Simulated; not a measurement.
NbIr:
```
CELL_PARAMETERS angstrom
      2.85956     0.00000     0.00000
      0.00000     2.85956     0.00000
      0.00000     0.00000     3.87361
ATOMIC_POSITIONS crystal
  Nb 0.50000 0.50000 0.50000
  Ir 0.00000 0.00000 0.00000
```

Relaxed with r²SCAN. Special points in fractions of this cell's reciprocal vectors: Γ (0.000, 0.000, 0.000); X (0.000, 0.500, 0.000); M (0.500, 0.500, 0.000); Z (0.000, 0.000, 0.500); R (0.000, 0.500, 0.500); A (0.500, 0.500, 0.500).

### Question
List the band energies nearest the Fermi level at these points for the unnamed program at the r²SCAN level (PAW).

### Answer
In eV from the Fermi level; about four levels below and three above (degenerate sets whole), none deeper than 8.9 eV; points with the same levels are listed once.

| k | below | above |
|---|---|---|
| Γ | -2.37 -2.37 -0.99 -0.37 | 1.61 3.88 4.59 4.59 |
| X | -1.94 -1.91 -1.55 -1.12 | 1.32 2.77 2.90 |
| M | -6.26 -6.16 -5.55 -5.55 | 1.52 2.18 2.89 2.89 |
| Z | -2.09 -1.44 -1.44 -0.15 | 1.13 1.86 1.86 |
| R | -2.78 -2.67 -2.44 -0.43 | 0.44 1.16 1.75 |
| A | -3.65 -3.65 -2.24 -2.24 -1.37 | 1.53 2.73 6.02 |

Space group P4/mmm (L1₀ or tetragonal B2). The workflow started from a Materials Project entry (that database holds measured and hypothetical structures alike); the Crystallography Open Database files this formula in space group No. 123, but the cells were not matched. Its standing as an ambient phase is unchecked. The r²SCAN relaxation kept the symmetry of its start; whether a distortion lowers the energy is not shown. The run is not spin-polarised. Scalar-relativistic: spin–orbit coupling is off unless named, which matters more the heavier the elements.

Potentials: the later of the program's two PAW sets.
